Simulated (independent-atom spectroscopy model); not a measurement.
# X-ray reflectivity of BN / GaN

Model calculation of the specular X-ray reflectivity by Parratt recursion with Névot-Croce roughness and Henke factors; no beam divergence or background; θ is the grazing angle of incidence, not 2θ. Photon energy 8047.8 eV; layers from the top.

```csv
layer,density (g/cm³),thickness (nm),roughness of its top (nm)
BN,1.99,24.4,0.52
GaN,6.15,substrate,0.91
```

(θ (°), log₁₀ R): (0.090, 0.00), (0.130, 0.00), (0.170, 0.00), (0.210, -0.01), (0.250, -0.05), (0.290, -0.03), (0.330, -0.14), (0.370, -1.00), (0.410, -1.18), (0.450, -1.63), (0.490, -2.48), (0.530, -2.26), (0.570, -2.10), (0.610, -2.38), (0.650, -3.25), (0.690, -3.18), (0.730, -2.77), (0.770, -2.88), (0.810, -3.52), (0.850, -4.32), (0.890, -3.42), (0.930, -3.34), (0.970, -3.72), (1.010, -5.37), (1.050, -4.17), (1.090, -3.82), (1.130, -3.98), (1.170, -4.77), (1.210, -5.19), (1.250, -4.37), (1.290, -4.32), (1.330, -4.74), (1.370, -5.93), (1.410, -5.01), (1.450, -4.73), (1.490, -4.91), (1.530, -5.55), (1.570, -5.68), (1.610, -5.21), (1.650, -5.20)

The reflectivity stays below one half from 0.37° on. Away from its ends the grid shows 7 minima deeper than 0.02 in log₁₀ R, and log₁₀ R is -5.2 at 1.65°.
